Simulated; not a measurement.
## MnB4 and its competing phases

Computed with an electronic-structure code, DFT PBE, scalar-relativistic, plane waves, PAW. All cells share a 420 eV cutoff and Γ-centred k meshes spaced at most about 0.3 Å⁻¹ (about 0.25 or finer for metals, 2π included). Spin is collinear.

The zero of energy is the elements' standard structures at the same level; no fitted shifts are applied.

Temperature and zero-point effects are left out. The magnetic state reached may not be the lowest.

The competitors are the elements and 5 reference phases of this chemical system (from databases or known types: Mn2B, Mn3B4, MnB, MnB2, MnB4), relaxed at the same level; other known phases may be missing.

The candidate was reached from: random cell.

```xyz
5
Lattice="3.4559 0.0000 0.0000 -1.7280 2.9929 0.0000 0.0000 0.0000 4.3484" Properties=species:S:1:pos:R:3 pbc="T T T"
Mn    0.0000    0.0000    1.2486
B     0.0000    0.0000    3.4638
B     1.7280    0.0000    2.6519
B    -0.8640    1.4965    2.6519
B     0.8640    1.4965    2.6519
```

**Question.** Is it stable, and against what?

**Answer.** Not the lowest form: another structure of the same formula lies lower. Its formation energy is 0.605 eV/atom. The lowest competing phase at this composition is this:

```json
{"phase": "MnB4", "space group": "Pnnm (No. 58)", "source": "Materials Project", "share of atoms": "1.0000", "ΔE_f (eV/atom)": "-0.281"}
```

The candidate lies 0.89 eV/atom above this phase. The candidate matches no cell in the subsets of the Crystallography Open Database and the Materials Project at hand. The margin is far too high for a likely synthesis. 
